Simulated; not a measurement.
A relaxation computed with an electronic-structure code, from input to last step.

```yaml
crystal:
  lattice:
    - [-4.9286242118, 4.9286242118, 0.0]
    - [-4.9286242118, 0.0, 4.9286242118]
    - [0.0, 4.9286242118, 4.9286242118]
  atoms:
    - { symbol: "Y", position: [0.0, 0.0, 0.0] }
    - { symbol: Zr, position: [0.5, 0.0, 0.0] }
    - { symbol: "Y", position: [0.0, 0.5, 0.0] }
    - { symbol: "Y", position: [0.0, 0.0, 0.5] }
    - { symbol: Zr, position: [0.5, 0.5, 0.0] }
    - { symbol: "Y", position: [0.5, 0.0, 0.5] }
    - { symbol: "Y", position: [0.0, 0.5, 0.5] }
    - { symbol: "Y", position: [0.5, 0.5, 0.5] }
basis:
  ecutwfc: 420
kpoints:
  mp_grid: { grid: [6, 6, 6] }
hamiltonian:
  xc: pbe
scf:
  occupations: { method: gaussian, width: 0.1 }
output:
  forces: true
  stress: true
  eigenvalues: true
relax:
  adjacent_minimum: "off"
  f_tol: 0.015
  max_steps: 60
  cell: { stress_tol: 0.15 }
```

```bash
dft run input.yaml --threads 1 --pin off --max-ram 2560MiB --backend cpu --events-out ev --progress --plain --runs-dir out
```

Theory: DFT PBE, scalar-relativistic, plane waves, PAW.

Of 4 frames 3 are shown, positions in Å and forces in eV/Å; the SCF threshold varies from step to step. Steps run on the plane waves of an earlier cell, with a Pulay correction in the pressure. The basis is chosen afresh for the last frame, the zero of the energies, and at times for earlier ones too; energy and pressure step there, also at an unchanged geometry.

```xyz
8
Lattice="-4.9286 4.9286 0.0000 -4.9286 0.0000 4.9286 0.0000 4.9286 4.9286" Properties=species:S:1:pos:R:3:forces:R:3 pbc="T T T" step=1 free_energy_over_end_meV_per_atom=1.74 pressure_GPa=-0.91
Y     0.0000    0.0000    0.0000    0.0000    0.0000    0.0000
Zr   -2.4643    2.4643    0.0000    0.0000    0.0000    0.0000
Y    -2.4643    0.0000    2.4643    0.0000    0.0000    0.0000
Y     0.0000    2.4643    2.4643    0.0000    0.0000    0.0000
Zr   -4.9286    2.4643    2.4643    0.0000    0.0000    0.0000
Y    -2.4643    4.9286    2.4643    0.0000    0.0000    0.0000
Y    -2.4643    2.4643    4.9286    0.0000    0.0000    0.0000
Y    -4.9286    4.9286    4.9286    0.0000    0.0000    0.0000
8
Lattice="-4.8800 4.8988 -0.0051 -4.8750 0.0000 4.8750 0.0051 4.8988 4.8800" Properties=species:S:1:pos:R:3:forces:R:3 pbc="T T T" step=2 free_energy_over_end_meV_per_atom=0.17 pressure_GPa=0.32
Y     0.0000    0.0000    0.0000    0.0000    0.0000    0.0000
Zr   -2.4400    2.4494   -0.0025    0.0000    0.0000    0.0000
Y    -2.4375    0.0000    2.4375    0.0000    0.0000    0.0000
Y     0.0025    2.4494    2.4400    0.0000    0.0000    0.0000
Zr   -4.8775    2.4494    2.4349    0.0000    0.0000    0.0000
Y    -2.4375    4.8988    2.4375    0.0000    0.0000    0.0000
Y    -2.4349    2.4494    4.8775    0.0000    0.0000    0.0000
Y    -4.8750    4.8988    4.8750    0.0000    0.0000    0.0000
8
Lattice="-4.8896 4.9119 -0.0049 -4.8847 0.0000 4.8847 0.0049 4.9119 4.8896" Properties=species:S:1:pos:R:3:forces:R:3 pbc="T T T" step=4 free_energy_over_end_meV_per_atom=0.00 pressure_GPa=0.00
Y     0.0000    0.0000    0.0000    0.0000    0.0000    0.0000
Zr   -2.4448    2.4560   -0.0024    0.0000    0.0000    0.0000
Y    -2.4423    0.0000    2.4423    0.0000    0.0000    0.0000
Y     0.0024    2.4560    2.4448    0.0000    0.0000    0.0000
Zr   -4.8871    2.4560    2.4399    0.0000    0.0000    0.0000
Y    -2.4423    4.9119    2.4423    0.0000    0.0000    0.0000
Y    -2.4399    2.4560    4.8871    0.0000    0.0000    0.0000
Y    -4.8847    4.9119    4.8847    0.0000    0.0000    0.0000
```

It took 2.3 min on 1 thread of Intel(R) Xeon(R) Platinum 8375C CPU @ 2.90GHz (Ice Lake), on a shared host, peak memory 0.82 GiB.